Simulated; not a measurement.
Input:

Input:
```yaml
crystal:
  lattice:
    - [4.2461579694, 0.0, 0.0]
    - [0.0, 4.2461579694, 0.0]
    - [0.0, 0.0, 7.2000128383]
  atoms:
    - { symbol: La, position: [0.0, 0.5, 0.3129454824] }
    - { symbol: La, position: [0.5, 0.0, 0.6870545176] }
    - { symbol: Si, position: [0.0, 0.5, 0.8373044398] }
    - { symbol: Si, position: [0.5, 0.0, 0.1626955602] }
    - { symbol: Ru, position: [0.0, 0.0, 0.0] }
    - { symbol: Ru, position: [0.5, 0.5, 0.0] }
kpoints:
  mp_grid: { grid: [10, 10, 6] }
  band_path:
    path:
      - [[0.0, 0.0, 0.0], [0.0, 0.5, 0.0], [0.5, 0.5, 0.0], [0.0, 0.0, 0.0], [0.0, 0.0, 0.5], [0.0, 0.5, 0.5], [0.5, 0.5, 0.5], [0.0, 0.0, 0.5]]  # Γ-X-M-Γ-Z-R-A-Z
      - [[0.0, 0.5, 0.0], [0.0, 0.5, 0.5]]  # X-R
      - [[0.5, 0.5, 0.0], [0.5, 0.5, 0.5]]  # M-A
    npoints: 12
hamiltonian:
  xc: r2scan
  pseudopotentials: { paw: { folder: ./paw }, kind: paw }
scf:
  n_extra_bands: 12
  convergence: { dr2_threshold: 0.0000000001 }
  occupations: { method: gaussian, width: 0.05 }
checkpoint: { write: metal.run }
output:
  forces: true
  stress: true
  eigenvalues: true
  cutoff_correction: 700 eV
  dos:
    e_range: [-15.0, 12.0]
    de: 0.05
    nscf_kmesh: { grid: [15, 15, 9] }
    projected: { site_lists: { cell: [La, Ru, Si] } }
```

Output (shortened):

```
La: projections on atomic orbitals take those of the free atom [Kr 4d10] 4f0 5s2 5p6 5d1 6s2, of charge +0.00 (hamiltonian.pseudopotentials.projection_atoms) …
Pseudopotential: La, paw, valence charge 11
Pseudopotential: Si, paw, valence charge 4
Pseudopotential: Ru, paw, valence charge 16
Functional definition: r2SCAN
Crystal: 6 atoms, lattice volume = 129.815 Å³
Basis set: ecut = 500 eV, 3299 PW (Γ), exchange–correlation on 128×128×216 points (64 copies of the dense FFT grid, shifted against one another)
Bands: 43, of which v1, the nominal top of the filled ones, is band 31 counted from 1 (30 counted from 0)
Symmetry: 16 space group operations
Space group: P4/nmm (ITA 129), of the structure as read, at distance tolerance 5.1e-5 Å
k-points: 84 of 600
SCF iter   1: F=—  HF=-25611.050052 eV  |F-HF|=—  |Δ(HF+E_count)|=         —  Δρ=2.42e-1  dr2=2.59e2  dr2_τ=5.37e0  ethr=3.10e-3  ⟨swp⟩=6.1  Hψ=14564  notcnv=0
preconditioner: auto → Kerker (q_TF=auto, 2.412 Å⁻¹)
SCF iter   2: F=—  HF=-25598.449945 eV  |F-HF|=—  |Δ(HF+E_count)|=    1.26e1  Δρ=1.31e-1  dr2=4.39e1  dr2_τ=1.17e1  ethr=3.10e-3  ⟨swp⟩=10.2  Hψ=21827  notcnv=0  defer=471
SCF iter   3: F=—  HF=-25594.712802 eV  |F-HF|=—  |Δ(HF+E_count)|=    3.74e0  Δρ=3.73e-2  dr2=2.73e0  dr2_τ=8.68e-2  ethr=3.10e-3  ⟨swp⟩=5.9  Hψ=9621  notcnv=0  defer=518
SCF iter   4: F=—  HF=-25594.434570 eV  |F-HF|=—  |Δ(HF+E_count)|=   2.78e-1  Δρ=1.07e-2  dr2=1.72e-1  dr2_τ=2.23e-2  ethr=3.10e-3  ⟨swp⟩=4.4  Hψ=7030  notcnv=0  defer=594
SCF iter   5: F=—  HF=-25594.435753 eV  |F-HF|=—  |Δ(HF+E_count)|=   1.18e-3  Δρ=2.60e-3  dr2=1.08e-2  dr2_τ=1.50e-4  ethr=2.78e-4  ⟨swp⟩=5.3  Hψ=6340  notcnv=0  defer=595
SCF iter   6: F=—  HF=-25594.439423 eV  |F-HF|=—  |Δ(HF+E_count)|=   3.67e-3  Δρ=8.69e-4  dr2=3.66e-3  dr2_τ=5.54e-5  ethr=1.75e-5  ⟨swp⟩=2.7  Hψ=5728  notcnv=0  defer=593
SCF iter   7: F=—  HF=-25594.440443 eV  |F-HF|=—  |Δ(HF+E_count)|=   1.02e-3  Δρ=5.26e-4  dr2=1.90e-3  dr2_τ=1.89e-5  ethr=5.90e-6  ⟨swp⟩=2.5  Hψ=4673  notcnv=0  defer=593
SCF iter   8: F=—  HF=-25594.440660 eV  |F-HF|=—  |Δ(HF+E_count)|=   2.17e-4  Δρ=4.67e-4  dr2=1.25e-3  dr2_τ=1.93e-5  ethr=3.07e-6  ⟨swp⟩=2.2  Hψ=4091  notcnv=0  defer=593
SCF iter  16: F=-25594.440528 eV  HF=-25594.440528 eV  |F-HF|=3.64e-12  |Δ(HF+E_count)|=  1.46e-11  Δρ=4.01e-8  dr2=4.25e-12  dr2_τ=7.99e-14  ethr=1.00e-12  ⟨swp⟩=18.1  Hψ=24643  notcnv=0
SCF 1 converged in 16 iterations: F = -25594.440528 eV  dr2 = 4.25e-12
NSCF: frozen V_eff on 111 k-points
NSCF: frozen V_eff on 180 k-points
SCF converged after 16 iterations
Free energy (F): -25594.440528 eV
Harris-Foulkes:  -25594.440528 eV  (|F-HF|=3.64e-12)
Internal energy: -25594.432611 eV  (E = F + TS)
E sigma→0 (E₀):  -25594.436570 eV
Entropy (-TS):   -0.007917 eV (-1.319 meV/atom)
Estimated correction to a cutoff of 700 eV: -0.006689 eV
Fermi energy:    13.227478 eV
--- Per-component energies (eV) ---
  E_band       = -437.116019
  E_kinetic    = 1382.548117
  E_local      = -6458.145757  (includes V_loc(G=0)·N_el)
  E_nonlocal   = 1044.554009
  E_hartree    = 2590.218382
  E_xc         = -705.578275
  E_vxc        = -900.782945  (∫ρ·V_xc dr)
  E_paw        = -18955.640770  (= ΣΔE_a)
  E_vpaw       = -741.025580  (= ΣTr[D̂ρ^β])
  E_aug_tail   = 0.001310  (compensation charges beyond the density's cutoff)
  E_vtau       = 55.298119  (kinetic-family band-sum trace: ∫τ·v_τ [+ j·A + Jᵃ·Aᵃ] dr)
  E_ewald      = -4491.751303
  E_core_change = -0.638325  (= ΣΔE_core)
  E_smearing   = -0.007917  (= −TS)
  E_closure    = 0.000000  (closes the sum)
  Σ components = -25594.440528   (vs F -25594.440528, Δ=0.00e0)
  [band-id]    e_kinetic+e_local+e_nonlocal+2·e_hartree+e_vxc+e_vpaw+e_augmentation_tail+e_vtau = -437.115963   (vs E_band -437.116019, Δ=5.56e-5)
--- Forces (eV/Å), atoms counted from 1 ---
  atom   1  La     0.00000000     0.00000000     0.00088877
  atom   2  La     0.00000000     0.00000000    -0.00088877
  atom   3  Si     0.00000000     0.00000000     0.00175421
  atom   4  Si     0.00000000     0.00000000    -0.00175421
  atom   5  Ru     0.00000000     0.00000000     0.00000000
  atom   6  Ru     0.00000000     0.00000000     0.00000000
  max |Σ_I F_I| component: 0.00e0 eV/Å
--- Stress (GPa, compression-positive) ---
        0.001777       0.000000       0.000000
        0.000000       0.001777       0.000000
        0.000000       0.000000       0.006224
  P = ⅓ Tr σ = 0.0033 GPa (0.033 kbar)
--- Band table (eV; the first three rows and the last of 84) ---
  k-point 0: bands = ["-61.1201", "-61.0865", "-30.5334", "-30.5334", "-30.3409", "-30.3409", "-30.2965", "-30.2461", "-20.4144", "-20.3460", "-4.0159", "-3.7314", "-3.7314", "-3.6315", "-3.5844", "-3.5844", "3.6258", "4.7285", "8.3980", "9.1298", "9.1298", …
  k-point 1: bands = ["-61.1201", "-61.0865", "-30.5334", "-30.5334", "-30.3409", "-30.3409", "-30.2965", "-30.2461", "-20.4126", "-20.3478", "-3.9983", "-3.7352", "-3.7352", "-3.6549", "-3.5804", "-3.5804", "3.6832", "4.7372", "8.3557", "9.1310", "9.1310", …
  k-point 2: bands = ["-61.1201", "-61.0865", "-30.5334", "-30.5334", "-30.3409", "-30.3409", "-30.2965", "-30.2461", "-20.4086", "-20.3519", "-3.9536", "-3.7423", "-3.7423", "-3.7113", "-3.5731", "-3.5731", "3.8078", "4.7482", "8.2964", "8.7700", "9.1334", …
  k-point 83: bands = ["-61.1031", "-61.1031", "-30.5631", "-30.5631", "-30.3204", "-30.3204", "-30.2696", "-30.2696", "-20.3464", "-20.3464", "-4.0164", "-4.0164", "-3.8148", "-3.8148", "-3.7419", "-3.7419", "5.0869", "5.0869", "8.0446", "8.0446", "10.3927", …
```

Cost: around 3 core-minutes (rough) on shared cores.

The workflow started from a Materials Project entry (that database holds measured and hypothetical structures alike); the Crystallography Open Database files this formula in space group No. 129, but the cells were not matched. Its standing as an ambient phase is unchecked. Symmetry was held in the r²SCAN relaxation; whether a distortion lowers the energy is not shown. The run is not spin-polarised. Spin–orbit coupling is left out wherever it is not named.

Potentials: the earlier of the program's two PAW sets. The files were generated under PBE; for other functionals the program regenerates the frozen cores, and for LDA and PBEsol the local potential too.

The program is a plane-wave DFT code.
